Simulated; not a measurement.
The layers that confine heat around a phase-change memory cell, and thermal barrier coatings, want the lowest attainable thermal conductivity.

α-quartz SiO2 serves as the reference. High-temperature limit of the Cahill–Pohl model. A layer 5 nm thick carries 3 GW/m².

Computed with a plane-wave PAW program. v_l, v_t, Young's modulus: r²SCAN, elastic tensor, Hill average; volume per atom: r²SCAN, relaxed cell; gap: r²SCAN.

Spin–orbit coupling is left out unless named; in separate runs it moves the gap by LiTaO3 −0.12 eV (r²SCAN); it moves the gap of LiNbO3 by under 0.05 eV.

| crystal | v_l (km/s) | v_t (km/s) | V (Å³/atom) | Young's modulus (GPa) | E_g (eV) |
|---|---|---|---|---|---|
| α-quartz SiO2, reference | 6.07 | 4.09 | 12.62 | 95.7 | 6.60 |
| LiNbO3 | 6.66 | 3.80 | 10.58 | 168 | 4.00 |
| ZnF2 (rutile) | 5.82 | 2.76 | 11.53 | 102 | 4.28 |
| LiTaO3 (R3c) | 5.88 | 3.53 | 10.51 | 226 | 4.35 |

Model: κ_min = k_B n^(2/3)(v_l + 2v_t)/2.48 = 0.5567 (v_l + 2v_t)/V^(2/3); drop = flux × thickness/κ_min; relative value = κ_min/κ_min,ref.

From the table, find κ_min, temperature drop and relative κ_min for LiTaO3.


κ_min = 0.5567 × (5.88 + 2 × 3.53)/10.51^(2/3) = 1.501 W/(m·K); temperature drop: 3 GW/m² × 5 nm/1.501 = 10.0 K; relative κ_min: 1.501/1.464 = 1.03.

Which order results for relative κ_min (lowest first)?

The same steps for every row:

```csv
crystal,κ_min (W/(m·K)),temperature drop (K),κ_min (relative)
"α-quartz SiO2, reference",1.464,10,1.00
LiNbO3,1.647,9.1,1.13
ZnF2 (rutile),1.237,12,0.84
LiTaO3 (R3c),1.501,10.0,1.03
```

Ranking by relative κ_min, lowest first: ZnF2 (0.84 ± 0.019), α-quartz SiO2 (1.00 ± 0.022) ≈ LiTaO3 (1.03 ± 0.023), LiNbO3 (1.13 ± 0.025). The ± follows from allowances picked for this note (v_l 3 %, v_t 3 %, volume per atom 1 %), carried to first order and added in quadrature, each row's own inputs moving alone; ≈ joins neighbours closer than their two ± added in quadrature. At the edge of that rule, so that a last digit could turn the call: α-quartz SiO2 and LiTaO3. 1 of the 3 others clearly beat the reference on this figure.

κ_min estimates the floor for disordered forms near or above the Debye temperature; it is no prediction for the crystal, which as a rule conducts more, and far more where bonds are stiff. Only crystals with gaps over 1.2 eV at this level were drawn, so that electrons carry little heat when undoped. Where several phases of a formula are at hand, those over 0.1 eV/atom above the lowest were not drawn (by r²SCAN where it compared them, else by the largest value; a layered or molecular lowest phase counts only with a dispersion term); other phases could lie lower still. Crystals of Pb, Bi, Tl or Hg, those whose gap spin–orbit coupling moves by over 0.3 eV, and those of Te, I or Sb with no such test at hand were not drawn. Values belong to the structures named, which need not be the stable ones; other polymorphs differ. The rows are a sample and no shortlist: familiar crystals first, some related and some not, whatever their agreement with measurement; tables with many equal figures were not kept. Limits of the draw: no hydrogen; for moduli and speeds, an anisotropy index under 2.5, no layered crystals; no unfamiliar magnets, and cubic perovskites only if shown or known to be stable. As a rule kept out of such tables: 4f compounds, open-shell compounds run without a Hubbard term, cells found unstable in the tests at hand, cells close to a higher symmetry, and runs set to a pressure or over 12 % in volume from the crystal's fullest run.
